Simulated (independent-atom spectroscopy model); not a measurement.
# X-ray reflectivity of Al₂O₃ / SiO₂ / Pt / Si

Calculated: specular X-ray reflectivity by Parratt recursion with Névot-Croce roughness and Henke factors; no beam divergence or background; θ is the grazing angle of incidence, not 2θ. Photon energy 8047.8 eV; layers from the top.

| layer | density (g/cm³) | thickness (nm) | roughness of its top (nm) |
| --- | --- | --- | --- |
| Al₂O₃ | 3.45 | 2.11 | 0.18 |
| SiO₂ | 2.18 | 9.99 | 0.7 |
| Pt | 18.74 | 8.3 | 0.91 |
| Si | 2.33 | substrate | 0.27 |

(θ (°), log₁₀ R): (0.100, -0.01), (0.150, -0.01), (0.200, -0.02), (0.250, -0.03), (0.300, -0.08), (0.350, -0.14), (0.400, -0.14), (0.450, -0.15), (0.500, -0.23), (0.550, -0.41), (0.600, -0.69), (0.650, -0.97), (0.700, -1.41), (0.750, -2.50), (0.800, -2.07), (0.850, -1.77), (0.900, -1.89), (0.950, -2.12), (1.000, -2.09), (1.050, -2.12), (1.100, -2.45), (1.150, -3.52), (1.200, -3.26), (1.250, -2.82), (1.300, -2.95), (1.350, -3.24), (1.400, -2.99), (1.450, -2.82), (1.500, -2.97), (1.550, -3.48), (1.600, -3.73), (1.650, -3.40), (1.700, -3.44), (1.750, -3.87), (1.800, -3.90), (1.850, -3.53), (1.900, -3.51), (1.950, -3.84), (2.000, -4.18), (2.050, -3.86), (2.100, -3.76), (2.150, -4.04), (2.200, -4.54), (2.250, -4.17), (2.300, -3.96), (2.350, -4.13), (2.400, -4.65), (2.450, -4.49), (2.500, -4.18), (2.550, -4.25)

The reflectivity stays below one half from 0.55° on. Away from its ends the grid shows 9 minima deeper than 0.02 in log₁₀ R, and log₁₀ R is -4.2 at 2.55°.
